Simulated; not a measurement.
Cr: collinear spin orders tried at one geometry (relaxed with r²SCAN+D4), each a single point on a coarse k-mesh and not all checked for lower states; arrows give the direction of each atom's spin.

A (↑ ↓):
```yaml
crystal:
  lattice:
    - [2.40179, 0.00000, 0.00000]
    - [0.00000, 4.16002, 0.00000]
    - [0.00000, 0.00000, 26.00000]
  atoms:
    - { symbol: Cr, position: [0.00000, 0.00000, 0.50000] }
    - { symbol: Cr, position: [0.50000, 0.50000, 0.50000] }
```

B (↑):
```yaml
crystal:
  lattice:
    - [2.40179, 0.00000, 0.00000]
    - [-1.20090, 2.08001, 0.00000]
    - [0.00000, 0.00000, 26.00000]
  atoms:
    - { symbol: Cr, position: [0.00000, 0.00000, 0.50000] }
```

Question: Put the candidates in order of energy, lowest first, for the unnamed program at the r²SCAN+D4 level (PAW).

Answer: A (0 meV/atom), B (565 meV/atom)

Space group P6/mmm without the spins (flat triangular-type). The layer was typed in or built on a layer type; whether it exists free-standing was not checked. It is flat by the symmetry kept. Symmetry was held in the r²SCAN+D4 relaxation; its stability against distortions is not shown here. The runs shown start from the spins given; the last run of the workflow is antiferromagnetic, chosen from 2 collinear starts compared on coarse meshes (ties went to the first, and starts can fall back to one state), not a proven ground state. The pairwise dispersion correction was not fitted to metals.

Potentials: the later of the program's two PAW sets.
